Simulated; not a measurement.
AlSiSnN in space group R3m (No. 160; Al on 3a, N on 3a, Sn on 3a, Si on 3a), r²SCAN in a plane-wave PAW code, all energies at zero smearing, with the estimated change up to a 700 eV cutoff added, with one set of potentials and settings (totals compare only within such a set). Cell of 4 atoms (1 Al, 1 N, 1 Sn, 1 Si): -7602.065 eV.

| element | reference phase | E (eV/atom) |
|---|---|---|
| Al | Fm-3m, 1 atoms in the cell | -540.4106 |
| N | Pa-3, 8 atoms in the cell | -384.8341 |
| Sn | Fd-3m, 2 atoms in the cell | -6038.7047 |
| Si | Fd-3m, 2 atoms in the cell | -639.0665 |

Formation energy per atom, worked out: (-7602.065 − 1×(-540.4106) − 1×(-384.8341) − 1×(-6038.7047) − 1×(-639.0665))/4 = 0.238 eV/atom (23 kJ per mol of atoms), at 0 K, without zero-point energy or fitted corrections.

The start of the workflow was typed in or built on a structure type; neither database checked (COD, Materials Project) lists it. Its standing as an ambient phase is unchecked. The r²SCAN relaxation kept the symmetry of its start; its stability against distortions is not shown here. Its formation energy is positive at this level, so the cell may be metastable or incomplete. The references are the lowest solids computed at this level, not always the standard phases (solids in place of the gases). Scalar-relativistic: spin–orbit coupling is off unless named, which matters more the heavier the elements.

Potentials: the earlier of the program's two PAW sets. The files were generated under PBE; for other functionals the program regenerates the frozen cores, and for LDA and PBEsol the local potential too.
